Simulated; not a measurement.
BaTiO₃:
```
BaTiO3
1.0
    0.00000     2.82906    -2.83947
    0.00000     2.82906     2.83947
    3.94977     0.00000     0.00000
Ba Ti O
1 1 3
Cartesian
  0.00000   2.82906  -2.81815
  1.97488   2.82906   0.09395
  1.97488   4.21831   1.33920
  1.97488   1.43982   1.33920
  0.00000   2.82906  -0.06840
```

Relaxed with PBEsol. Special points in fractions of this cell's reciprocal vectors: Γ (0.000, 0.000, 0.000); Y (-0.500, 0.500, 0.000); C0 (-0.498, 0.502, 0.000); Σ0 (0.498, 0.498, 0.000); Z (0.000, 0.000, 0.500); A0 (0.498, 0.498, 0.500); E0 (-0.498, 0.502, 0.500); T (-0.500, 0.500, 0.500); S (0.000, 0.500, 0.000); R (0.000, 0.500, 0.500).

### Question
List the band energies nearest the valence-band maximum at these points for plane-wave PAW PBEsol.

### Answer
In eV from the valence-band maximum; about four levels below and three above (degenerate sets whole), none deeper than 8.9 eV; points with the same levels are listed once.

```json
[
 {"k": "Γ", "below": "-1.18 -0.41 -0.40 -0.31", "above": "2.15 2.35 2.41"},
 {"k": "Y", "below": "-1.63 -0.88 -0.82 -0.19", "above": "3.82 3.86 4.17"},
 {"k": "Z", "below": "-1.76 -1.62 -1.07 -0.94", "above": "2.52 3.76 3.91"},
 {"k": "A0", "below": "-2.33 -0.14 -0.02 0.00", "above": "4.40 4.43 4.52"},
 {"k": "S", "below": "-1.90 -1.73 -0.87 -0.73", "above": "2.36 3.80 3.82"},
 {"k": "R", "below": "-1.68 -0.89 -0.87 -0.05", "above": "3.86 3.87 4.23"}
]
```

Space group Amm2. This is a known low-temperature phase of the composition, computed here at zero pressure and temperature. The cell was relaxed with PBEsol under the symmetry of its start; whether a distortion lowers the energy is not shown. No spin polarisation was allowed. Spin–orbit coupling is left out wherever it is not named.

Potentials: the earlier of the program's two PAW sets. The files were generated under PBE; for other functionals the program regenerates the frozen cores, and for LDA and PBEsol the local potential too.
